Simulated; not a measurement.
Relaxation of a generated cell, TiCo placed in the AFLOW prototype AB_cP8_198_a_a (B20, as in FeSi); 8 atoms in the cell, which starts as P2₁3 (No. 198), cP8; a = b = c = 4.740 Å, α = β = γ = 90.00°. All values below come from PBEsol (plane waves to 420 eV, PAW, scalar-relativistic). Γ-centred k-mesh 7×7×7 on the run's cell (coarser than for final values), Fermi–Dirac smearing 0.05 eV. This is the first round of the run. Spin-polarised start, with parallel moments on Co.

The optimiser's lines from the output (shortened; P is positive under compression):

```
relax step   1: F+E_penalty+E_count = -30269.07355480 eV  Δ(F+E_penalty+E_count) = +0.000e0 eV  max|allowed force component| = 4.395e-1 eV/Å  Δτ_max = 0.0000 Å  P = -3.007 GPa  Ω = 106.507 Å³  (18 SCF iters, dr2 threshold 1.00e-7 eV, accepted)
relax step   2: F+E_penalty+E_count = -30269.23813691 eV  Δ(F+E_penalty+E_count) = -1.646e-1 eV  max|allowed force component| = 3.791e-1 eV/Å  Δτ_max = 0.0519 Å  P = +1.222 GPa  Ω = 103.734 Å³  (11 SCF iters, dr2 threshold 8.00e-7 eV, accepted)
relax step   3: F+E_penalty+E_count = -30269.49335051 eV  Δ(F+E_penalty+E_count) = -2.552e-1 eV  max|allowed force component| = 1.462e-1 eV/Å  Δτ_max = 0.1538 Å  P = +4.155 GPa  Ω = 101.958 Å³  (11 SCF iters, dr2 threshold 8.00e-7 eV, accepted)
relax step   4: F+E_penalty+E_count = -30269.56906948 eV  Δ(F+E_penalty+E_count) = -7.572e-2 eV  max|allowed force component| = 6.383e-2 eV/Å  Δτ_max = 0.0583 Å  P = +0.287 GPa  Ω = 104.228 Å³  (11 SCF iters, dr2 threshold 8.00e-7 eV, accepted)
relax step   5: F+E_penalty+E_count = -30269.57635873 eV  Δ(F+E_penalty+E_count) = -7.289e-3 eV  max|allowed force component| = 7.167e-3 eV/Å  Δτ_max = 0.0188 Å  P = -0.135 GPa  Ω = 104.541 Å³  (10 SCF iters, dr2 threshold 2.55e-7 eV, accepted)
relax step   6: F+E_penalty+E_count = -30269.57649578 eV  Δ(F+E_penalty+E_count) = -1.370e-4 eV  max|allowed force component| = 6.068e-4 eV/Å  Δτ_max = 0.0025 Å  P = +0.027 GPa  Ω = 104.453 Å³  (8 SCF iters, dr2 threshold 4.58e-8 eV, accepted)
relax step   7: F+E_penalty+E_count = -30269.57648982 eV  Δ(F+E_penalty+E_count) = +5.956e-6 eV  max|allowed force component| = 3.634e-5 eV/Å  Δτ_max = 0.0002 Å  P = +0.000 GPa  Ω = 104.468 Å³  (8 SCF iters, dr2 threshold 1.79e-9 eV, accepted)
relax step   8: F+E_penalty+E_count = -30269.57557590 eV  Δ(F+E_penalty+E_count) = +9.139e-4 eV  max|allowed force component| = 3.204e-5 eV/Å  Δτ_max = 0.0000 Å  P = -0.014 GPa  Ω = 104.468 Å³  stress off target by 1.43e-2 GPa  SCF on the basis re-selected at this cell (its energy is not comparable with the rows above)  (10 SCF iters)
```

From the first to the last row the energy changes by -0.06 eV/atom and the volume by -1.9 %. The last row is marked as not comparable with the walk above it, whose basis was carried along; it does compare with step 1, since both stand on a basis selected at the nominal cutoff for their own cell.

Later rounds, restarted from the end of this one on a renewed k-mesh, logged 2 more steps and released under 0.01 eV/atom more. The final structure after all rounds: P2₁3 (No. 198), cP8, AFLOW prototype AB_cP8_198_a_a (B20, as in FeSi); a = b = c = 4.710 Å, α = β = γ = 90.00°. Between re-selections the logged energies stand on a plane-wave basis carried along with the cell. No spin polarisation in the result: the starting moments vanished. A magnetic state may lie lower.

The run could not lose the symmetry of its start: the end is stationary, and may be a saddle point rather than a minimum.

The relaxed structure here is a generated cell of TiCo: the first start was made by placing the elements on the sites of a structure type, and the end was not matched to a known phase here, so it may be hypothetical. Known forms of TiCo include space group No. 221.
